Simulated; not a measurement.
Q: Each is relaxed and computed with PBEsol in a plane-wave PAW code. Which is the only metal?
A) Ge3N4, P6_3/m (Ge on 6h, N on 6h, N on 2c)
B) SiGe, wurtzite
C) V2Cu2O7, Fdd2 (Pearson symbol oF88)
D) Y3Ge5, Fdd2 (Pearson symbol oF64)

A: D, Y3Ge5, Fdd2 (Pearson symbol oF64). Y3Ge5: metal; V2Cu2O7: gap 0.30 eV; Ge3N4: gap 2.09 eV (direct); SiGe: gap 0.35 eV (indirect). Spin orders computed, not proven ground states: V2Cu2O7, Fdd2 (Pearson symbol oF88) antiferromagnetic. Standing as an ambient phase not checked: Y3Ge5, Fdd2 (Pearson symbol oF64); V2Cu2O7, Fdd2 (Pearson symbol oF88); SiGe, wurtzite. All cells were relaxed under the symmetry of their starts (and spin orders); stability against distortions was not tested throughout. Rows with no word on spin ran without spin polarisation. No Hubbard U is applied. Spin–orbit coupling is left out wherever it is not named.

Potentials: the later of the program's two PAW sets.
